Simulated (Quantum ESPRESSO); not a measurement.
Field gradients of Ca(BH₄)₂ from a PBE PAW density (pw.x of a modified build of Quantum ESPRESSO, JTH datasets) with the all-electron reconstruction of Petrilli and co-workers. The input of pw.x:

```
&CONTROL
  calculation = 'scf'
  prefix = 'x'
  pseudo_dir = './pseudo'
  outdir = './out'
  tprnfor = .true.
/
&SYSTEM
  ibrav = 0
  nat = 22
  ntyp = 3
  ecutwfc = 60
  ecutrho = 240
  occupations = 'fixed'
  nbnd = 28
/
&ELECTRONS
  conv_thr = 1e-11
/
ATOMIC_SPECIES
Ca 40.078 Ca.GGA_PBE-JTH.UPF
B 10.810 B.GGA_PBE-JTH.UPF
H 1.008 H.GGA_PBE-JTH.UPF
CELL_PARAMETERS angstrom
    0.000000000000     6.554025000000     4.353430000000
    3.840735000000     0.000000000000     4.353430000000
    3.840735000000     6.554025000000     0.000000000000
ATOMIC_POSITIONS crystal
Ca     0.742450000000     0.742450000000     0.757550000000
Ca     0.492450000000     0.492450000000     0.507550000000
B      0.529740000000     0.957320000000     0.528180000000
B      0.957320000000     0.529740000000     0.984760000000
B      0.265240000000     0.721820000000     0.292680000000
B      0.721820000000     0.265240000000     0.720260000000
H      0.702770000000     0.764050000000     0.470530000000
H      0.764050000000     0.702770000000     0.062650000000
H      0.187350000000     0.779470000000     0.485950000000
H      0.779470000000     0.187350000000     0.547230000000
H      0.410940000000     0.022880000000     0.736880000000
H      0.022880000000     0.410940000000     0.829300000000
H      0.420700000000     0.513120000000     0.227120000000
H      0.513120000000     0.420700000000     0.839060000000
H      0.633510000000     0.114530000000     0.353770000000
H      0.114530000000     0.633510000000     0.898190000000
H      0.351810000000     0.896230000000     0.135470000000
H      0.896230000000     0.351810000000     0.616490000000
H      0.380790000000     0.926810000000     0.534850000000
H      0.926810000000     0.380790000000     0.157550000000
H      0.092450000000     0.715150000000     0.323190000000
H      0.715150000000     0.092450000000     0.869210000000
K_POINTS automatic
4 4 4 0 0 0
```
The geometry is a computed Materials Project entry, not a measured one. It is Ca(BH4)2 in Fdd2; whether this form has been observed was not checked. Stability against distortions was not tested. Forces on the atoms reach 0.14 eV/Å at this level.

Vzz is the sum of three terms, each taken along its main axis: the smooth valence density, the ions (nucleus and frozen core) with the augmentation charges of all other spheres, and the all-electron minus smooth density in the atom's own sphere. The split hangs on the datasets.  Cores are frozen. Against all-electron runs on small test molecules, this scheme's |Vzz| missed by +19 % on B, −3 to +1 % on H. Ca had no test against all-electron runs.

| site | smooth valence density | ions and other spheres | own sphere | Vzz (a.u.) |
|---|---|---|---|---|
| Ca (atoms 1, 2) | 0.004 | -0.003 | [?] | [?] |
| B (atoms 3, 4, 5, 6) | -0.065 | 0.079 | [?] | [?] |
| H1 (atoms 7, 8, 9, 10) | -0.196 | 0.369 | [?] | [?] |
| H2 (atoms 11, 12, 13, 14) | -0.204 | 0.376 | [?] | [?] |
| H3 (atoms 15, 16, 17, 18) | -0.326 | 0.506 | [?] | [?] |
| H4 (atoms 19, 20, 21, 22) | -0.330 | 0.513 | [?] | [?] |

Question: Some entries are withheld; supply them.

Answer: 
- Ca (atoms 1, 2), own sphere: -0.131
- Ca (atoms 1, 2), Vzz (a.u.): -0.129
- B (atoms 3, 4, 5, 6), own sphere: 0.012
- B (atoms 3, 4, 5, 6), Vzz (a.u.): 0.026
- H1 (atoms 7, 8, 9, 10), own sphere: -0.001
- H1 (atoms 7, 8, 9, 10), Vzz (a.u.): 0.172
- H2 (atoms 11, 12, 13, 14), own sphere: -0.001
- H2 (atoms 11, 12, 13, 14), Vzz (a.u.): 0.172
- H3 (atoms 15, 16, 17, 18), own sphere: -0.001
- H3 (atoms 15, 16, 17, 18), Vzz (a.u.): 0.180
- H4 (atoms 19, 20, 21, 22), own sphere: -0.001
- H4 (atoms 19, 20, 21, 22), Vzz (a.u.): 0.183
